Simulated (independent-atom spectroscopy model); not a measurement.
## X-ray fluorescence of SeO₂

Material: SeO₂, density 4.316 g/cm³ (from a cell in the Crystallography Open Database). Simulated primary fluorescence of a thick homogeneous sample (Sherman equation, xraylib cascade cross sections); no secondary enhancement or detector response. Only a fixed set of main lines is modelled (Kα, Kβ; from Sc Lℓ, Lη, Lα, Lβ1-4,6,15, Lγ1-3; from Gd Mα and Mβ, which are rough), and Siegbahn partners within 80 eV are merged at their weighted mean. Lines under 1 keV or 0.3 % are left out.

Input settings:

```yaml
task: "xrf"
elements: ["Se", "O"]
counts: [1, 2]
density: 4.316   # g/cm^3
photon_energy: 22.163   # keV
incidence_angle: 30   # deg
take_off_angle: 60   # deg
```

Conditions: 22.163 keV photons, incidence 30°, take-off 60° from the surface.

```
energy (keV)  assignment  relative intensity  depth (μm)
      11.208    Se Kα1,2               100.0          29
      12.494    Se Kβ1,3                16.5          32
      12.652      Se Kβ2                0.91          32
```

The depth is the 1/e sampling depth of each line in this geometry.

No peak is listed for O: its lines are not excited, lie outside the range or fall under the cut.
